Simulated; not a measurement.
```cif
data_S4Zn4
_chemical_formula_sum 'Zn4 S4'
_space_group_name_H-M_alt 'Fm-3m'
_space_group_IT_number 225
_space_group_name_Hall '-F 4 2 3'
_cell_length_a 5.04061
_cell_length_b 5.04061
_cell_length_c 5.04061
_cell_angle_alpha 90.000
_cell_angle_beta 90.000
_cell_angle_gamma 90.000
loop_
_atom_site_label
_atom_site_type_symbol
_atom_site_symmetry_multiplicity
_atom_site_Wyckoff_symbol
_atom_site_fract_x
_atom_site_fract_y
_atom_site_fract_z
_atom_site_occupancy
Zn1 Zn 4 a 0.00000 0.00000 0.00000 1
S1 S 4 b 0.50000 0.50000 0.50000 1
```

Compute the powder pattern for Cu Kα radiation (λ = 1.54184 Å).

Simulated powder pattern, Cu Kα, λ = 1.54184 Å (kinematic, ideal powder, no thermal factors, no anomalous dispersion; the 30 strongest lines at most, above 1 %, up to 2θ = 90°):

```json
[
 {"2θ (°)": "30.72", "d (Å)": "2.910", "I/Imax (%)": "26", "hkl": "(111)"},
 {"2θ (°)": "35.62", "d (Å)": "2.520", "I/Imax (%)": "100", "hkl": "(200)"},
 {"2θ (°)": "51.26", "d (Å)": "1.782", "I/Imax (%)": "67", "hkl": "(220)"},
 {"2θ (°)": "60.96", "d (Å)": "1.520", "I/Imax (%)": "12", "hkl": "(311)"},
 {"2θ (°)": "63.98", "d (Å)": "1.455", "I/Imax (%)": "22", "hkl": "(222)"},
 {"2θ (°)": "75.43", "d (Å)": "1.260", "I/Imax (%)": "9.9", "hkl": "(400)"},
 {"2θ (°)": "83.62", "d (Å)": "1.156", "I/Imax (%)": "4.1", "hkl": "(331)"},
 {"2θ (°)": "86.31", "d (Å)": "1.127", "I/Imax (%)": "28", "hkl": "(420)"}
]
```

Relaxed structure: r2SCAN+D4, not spin-polarised. The cell is a decorated prototype, which may or may not be a known phase. By spglib and pymatgen, symprec 0.01 Å.
